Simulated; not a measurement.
## Is this AsRu stable against decomposition?

Method: DFT PBE, scalar-relativistic, plane waves, PAW. All cells share a 420 eV cutoff and Γ-centred k meshes spaced at most about 0.3 Å⁻¹ (about 0.25 or finer for metals, 2π included). No spin polarisation.

The zero of energy is the elements' standard structures at the same level; no fitted shifts are applied.

Temperature and zero-point effects are left out. The reference form of As is held partly by dispersion forces, which this level lacks.

The competitors are the elements and 1 reference phase of this chemical system (from databases or known types: As2Ru), relaxed at the same level; other known phases may be missing.

The candidate was reached from: AlP type (F-43m).

```yaml
crystal:
  lattice:
    - [0.00000, 2.73555, 2.73555]
    - [2.73555, 0.00000, 2.73555]
    - [2.73555, 2.73555, 0.00000]
  atoms:
    - { symbol: As, position: [0.75000, 0.75000, 0.75000] }
    - { symbol: Ru, position: [0.00000, 0.00000, 0.00000] }
```

The lowest competing mixture at this composition:

```tsv
phase	space group	source	share of atoms	ΔE_f (eV/atom)
Ru	-	element	0.2500	0.000
As2Ru	Pnnm (No. 58)	COD	0.7500	-0.383
```

Q: What are the hull's energy here, the candidate's formation energy and its margin?

A: The hull lies at -0.287 eV/atom, the weighted sum of the last column. The candidate has 0.144 eV/atom, which is 0.43 eV/atom above it. The candidate matches no cell in the subsets of the Crystallography Open Database and the Materials Project at hand. The margin is far too high for a likely synthesis. It has the zinc blende type.
